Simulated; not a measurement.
Given:

Y:
```
CELL_PARAMETERS angstrom
      0.00000     3.41532     3.41532
      3.41532     0.00000     3.41532
      3.41532     3.41532     0.00000
ATOMIC_POSITIONS crystal
  Y  0.00000 0.00000 0.00000
  Y  0.25000 0.25000 0.25000
```

This is the PBEsol-relaxed structure.

Task: All from DFT-PBEsol with PAW potentials, unless another level is named. Predict the density of states at the Fermi level.

Result: 2.0 states/eV per atom (mean over ±0.08 eV).

Task: Give the gap with spin–orbit coupling.

Result: none (metallic).

Space group Fd-3m (diamond). The start of the workflow was typed in or built on a structure type; neither database checked (COD, Materials Project) lists it. It is not the phase usual at ambient conditions (space group No. 194). The cell was relaxed with PBEsol under the symmetry of its start. At this level the phase is mechanically unstable. The run is not spin-polarised. The volume moved by -24 % from the start of the relaxation. Spin–orbit coupling is left out wherever it is not named.

Potentials: the earlier of the program's two PAW sets. The files were generated under PBE; for other functionals the program regenerates the frozen cores, and for LDA and PBEsol the local potential too.
